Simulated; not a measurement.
A run. Input:

Input:
```yaml
crystal:
  lattice:
    - [0.0, 2.9222735536, 2.9222735536]
    - [2.9222735536, 0.0, 2.9222735536]
    - [2.9222735536, 2.9222735536, 0.0]
  atoms:
    - { symbol: Cu, position: [0.0, 0.0, 0.0] }
    - { symbol: Cu, position: [0.25, 0.25, 0.25] }
    - { symbol: Zn, position: [0.5, 0.5, 0.5] }
    - { symbol: Zn, position: [0.75, 0.75, 0.75] }
kpoints:
  mp_grid: { grid: [12, 12, 12] }
hamiltonian:
  xc: r2scan
  pseudopotentials: { paw: { folder: ./paw }, kind: paw }
scf:
  occupations: { method: gaussian, width: 0.1 }
checkpoint: { read: metal.run }
output: { write_density: true, elf: true, volumetric_format: npy }
basis: { fft_grid_basis: typed }
```

Output (shortened):

```
Pseudopotential: Cu, paw, valence charge 19
Pseudopotential: Zn, paw, valence charge 12
Functional definition: r2SCAN
Crystal: 4 atoms, lattice volume = 49.911 Å³
Basis set: ecut = 500 eV, 1243 PW (Γ), exchange–correlation on 128×128×128 points (64 copies of the dense FFT grid, shifted against one another)
Bands: 38, of which v1, the nominal top of the filled ones, is band 31 counted from 1 (30 counted from 0)
Symmetry: 48 space group operations
Space group: Fd-3m (ITA 227), of the structure as read, at distance tolerance 3.7e-5 Å
k-points: 72 of 1728
Stability of the state it starts from, as read at its close in the unpolarized treatment …
iter 1 solved again at ethr=1.45e-6 eV; its pass at ethr=3.10e-3 eV (dr2=9.02e-4 eV) is discarded
SCF iter   1: F=—  HF=-19914.149625 eV  |F-HF|=—  |Δ(HF+E_count)|=         —  Δρ=2.12e-6  dr2=2.16e-9  dr2_τ=1.12e-10  ethr=1.45e-6  ⟨swp⟩=2.6  Hψ=18196  notcnv=0
preconditioner: auto → Kerker (q_TF=auto, 2.829 Å⁻¹)
SCF iter   2: F=—  HF=-19914.149626 eV  |F-HF|=—  |Δ(HF+E_count)|=   1.07e-6  Δρ=2.27e-6  dr2=1.25e-9  dr2_τ=1.57e-10  ethr=3.48e-12  ⟨swp⟩=7.4  Hψ=12902  notcnv=0
SCF iter   3: F=-19914.149626 eV  HF=-19914.149626 eV  |F-HF|=9.82e-11  |Δ(HF+E_count)|=  4.58e-10  Δρ=5.73e-7  dr2=1.26e-10  dr2_τ=3.09e-11  ethr=2.02e-12  ⟨swp⟩=1.0  Hψ=7972  notcnv=0
SCF 1 converged in 3 iterations: F = -19914.149626 eV  dr2 = 1.26e-10
SCF converged after 3 iterations
Free energy (F): -19914.149626 eV
Harris-Foulkes:  -19914.149626 eV  (|F-HF|=9.82e-11)
Internal energy: -19914.145271 eV  (E = F + TS)
E sigma→0 (E₀):  -19914.147448 eV
Entropy (-TS):   -0.004355 eV (-1.089 meV/atom)
Fermi energy:    14.489806 eV
--- Per-component energies (eV) ---
  E_band       = -689.293450
  E_kinetic    = 815.581531
  E_local      = -12931.718519  (includes V_loc(G=0)·N_el)
  E_nonlocal   = 3441.146587
  E_hartree    = 5347.191262
  E_xc         = -266.236035
  E_vxc        = -287.954963  (∫ρ·V_xc dr)
  E_paw        = -7491.602582  (= ΣΔE_a)
  E_vpaw       = -2438.285205  (= ΣTr[D̂ρ^β])
  E_aug_tail   = 0.000984  (compensation charges beyond the density's cutoff)
  E_vtau       = 17.553638  (kinetic-family band-sum trace: ∫τ·v_τ [+ j·A + Jᵃ·Aᵃ] dr)
  E_ewald      = -8827.541052
  E_core_change = -0.967447  (= ΣΔE_core)
  E_smearing   = -0.004355  (= −TS)
  E_closure    = 0.000000  (closes the sum)
  Σ components = -19914.149626   (vs F -19914.149626, Δ=0.00e0)
  [band-id]    e_kinetic+e_local+e_nonlocal+2·e_hartree+e_vxc+e_vpaw+e_augmentation_tail+e_vtau = -689.293422   (vs E_band -689.293450, Δ=2.79e-5)
--- Band table (eV; the first three rows and the last of 72) ---
  k-point 0: bands = ["-102.2520", "-102.2400", "-58.0895", "-58.0895", "-58.0895", "-58.0543", "-58.0543", "-58.0543", "3.5127", "6.1923", "6.1923", "6.3460", "6.3460", "6.3460", "6.7765", "6.7765", "6.7765", "7.2053", "7.2053", "10.5935", "10.5935", …
  k-point 1: bands = ["-102.2518", "-102.2402", "-58.0897", "-58.0897", "-58.0893", "-58.0545", "-58.0541", "-58.0541", "3.6126", "6.1962", "6.1962", "6.3392", "6.3548", "6.3548", "6.7757", "6.7792", "6.7792", "7.2043", "7.2043", "10.5614", "10.5614", …
  k-point 2: bands = ["-102.2514", "-102.2406", "-58.0903", "-58.0903", "-58.0888", "-58.0551", "-58.0536", "-58.0536", "3.9086", "6.2088", "6.2088", "6.3261", "6.3747", "6.3747", "6.7706", "6.7915", "6.7915", "7.1996", "7.1996", "10.4945", "10.4945", …
  k-point 71: bands = ["-102.2460", "-102.2460", "-58.0954", "-58.0954", "-58.0720", "-58.0720", "-58.0486", "-58.0486", "6.0727", "6.0727", "6.3354", "6.3354", "6.5767", "6.5767", "6.7708", "6.7708", "7.2306", "7.2306", "8.6830", "8.6830", "10.0046", …
```

Cost: roughly 12 core-seconds on shared cores.

The start of the workflow was typed in or built on a structure type; neither database checked (COD, Materials Project) lists it. It is not the phase usual at ambient conditions (space group No. 221). The r²SCAN relaxation kept the symmetry of its start; whether a distortion lowers the energy is not shown. The run is not spin-polarised.

Potentials: the earlier of the program's two PAW sets. The files were generated under PBE; for other functionals the program regenerates the frozen cores, and for LDA and PBEsol the local potential too.

The program is a plane-wave DFT code.
